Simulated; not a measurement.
Computed with an electronic-structure code (plane waves, PAW, 420 eV cutoff): PBE, scalar-relativistic, collinear spin, Γ-centred 10×10×10 mesh, 0.05 eV Gaussian smearing. The datasets are the program's generated set soft_2.

A crystal of composition XS, relaxed at this level of theory, gives this pattern between 10° and 80°.

Cu Kα1 powder pattern (kinematic, no thermal factors).
```
2θ (°)  relative intensity
 25.02                 100
 28.96                  37
 41.42                  52
 49.00                  51
 51.34                  11
 60.02                   9
 66.06                  22
 68.00                  15
 75.55                  19
```

Task: Which lattice and cell does the pattern come from?

Result: Cubic, space group F-43m (No. 216), a = 6.160 Å, b = 6.160 Å, c = 6.160 Å, α = 90.00°, β = 90.00°, γ = 90.00°. The line positions fix the lattice at most, not the space group, and lines under 1 % of the strongest aren't listed; this is the group of the computed cell.

The calculation on XS, where X is one element, gave:

| Property | Result |
| --- | --- |
| Band gap | zero (metallic) |
| Density of states at the Fermi level | about 1 states/(eV·atom) |
| Magnetic state | ferromagnetic |
| Site spin moments | X 0.67 μB |
| Spin moment of the cell | 1.04 μB |
| Bader charges | X 1.42; S -1.42 e |
| f electrons (orthogonalised atomic orbitals) | X 1.75 |
| Formation energy from the elements (0 K, uncorrected) | -0.69 eV/atom |

Sites: X on 4a, S on 4d.

Task: Which element is X?
A. Pa
B. Fr
C. At
D. Ra

Result: A. X is Pa, so the compound is PaS.

This is a trial structure: such lanthanide and actinide compounds mostly take the rock-salt structure.

No spin–orbit coupling, a notable omission for heavy elements. Site moments are of spin, integrated over atomic spheres.

Run times: 8 of the runs behind this (inputs of 2 atoms) took 14 s to 3.6 min of wall time each (median 18 s), on 2 threads (processor not recorded). Launch command: `dft run input.yaml --threads 2 --pin off --max-ram 3072MiB --backend cpu --events-out ev --progress --plain --runs-dir out`. The program was a development build.
